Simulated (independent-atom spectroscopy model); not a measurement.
Electron backscattering and penetration of KLaGeS₄

Material: KLaGeS₄, density 3.339 g/cm³ (from a DFT-relaxed cell). Monte Carlo simulation with 6000 electron tracks, free-atom Dirac elastic cross sections and the Joy-Luo stopping power; no straggling, secondaries or channelling.

Beam tilt 60° from the normal.

| beam (keV) | backscatter coefficient | mean exit energy / beam energy | depth holding 99 % of tracks (nm) | median deposition depth (nm) | radius holding 90 % of exits (nm) |
| --- | --- | --- | --- | --- | --- |
| 2 | 0.48 | 0.72 | 66 | 15 | 42 |
| 3 | 0.49 | 0.74 | 120 | 28 | 75 |
| 5 | 0.49 | 0.75 | 260 | 65 | 160 |

Run: 0.39 s of CPU time on 1 thread of Intel(R) Xeon(R) Processor @ 2.60GHz (shared host), peak memory 0.87 GiB.
